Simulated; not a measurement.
**C, first-principles data**

C:
```xyz
12
Lattice="2.5077 0.0000 0.0000 -1.2539 2.1717 0.0000 0.0000 0.0000 12.3681" Properties=species:S:1:pos:R:3 pbc="T T T"
C      1.2539     0.7239     4.3897
C      0.0000     1.4478     7.9784
C      0.0000     1.4478    10.5738
C      1.2539     0.7239     1.7943
C      1.2539     0.7239     0.2569
C      0.0000     1.4478    12.1112
C      0.0000     1.4478     6.4409
C      1.2539     0.7239     5.9272
C      0.0000     0.0000     8.4952
C      0.0000     0.0000     3.8729
C      0.0000     0.0000     2.3112
C      0.0000     0.0000    10.0569
```

Space group P6_3/mmc (No. 194); conventional cell a = b = 2.5077 Å, c = 12.3681 Å, α = β = 90.00°, γ = 120.00°.

Method: PBEsol (plane waves, PAW). Geometry: relaxed at this level of theory. Other levels are named where they apply.

### Cell and energy

```yaml
volume_per_atom: 5.61 Å³
density: 3.55 g/cm³
```

### Electronic structure

```yaml
band_gap: 4.33 eV (indirect)
valence_band_maximum: at Γ
conduction_band_minimum: on the Γ–M line, 74 % of the way from Γ (6 equivalent valleys)
smallest_direct_gap_on_the_standard_path: 5.36 eV
electron_effective_mass: 0.23, 0.74, 1.4 mₑ (principal values)
Hole effective mass, band 1 of 2 at the edge: 0.80 along x, 0.68 along z (mₑ)
Hole effective mass, band 2 of 2 at the edge: 0.28 along x, 0.68 along z (mₑ)
HSE06 gap on the PBEsol cell: 5.62 eV
```

### Mechanics

```yaml
Bulk modulus (Birch–Murnaghan fit): 450 GPa
Pressure derivative B′: 3.7
Elastic constants (relaxed ions, GPa): C11 = 1190, C12 = 108, C13 = 50.7, C33 = 1260, C44 = 487
mechanical_stability: stable (all eigenvalues of C positive)
hill_bulk_and_shear_moduli: 450 and 529 GPa
Young's modulus: 1140 GPa
Poisson's ratio: 0.08
debye_temperature_from_the_elastic_constants: 2230 K
```

### Dielectric response

```yaml
Electronic dielectric constant ε∞ (DFPT): 5.81 (xx = yy), 5.97 (zz)
```

The first step of the workflow began from a Materials Project structure, measured or hypothetical. Its sites differ from those of the usual phase in this space group: another stacking or structure type. The PBEsol relaxation kept the symmetry of its start; whether a distortion lowers the energy is not shown.

Potentials: the earlier of the program's two PAW sets. The files were generated under PBE; for other functionals the program regenerates the frozen cores, and for LDA and PBEsol the local potential too.
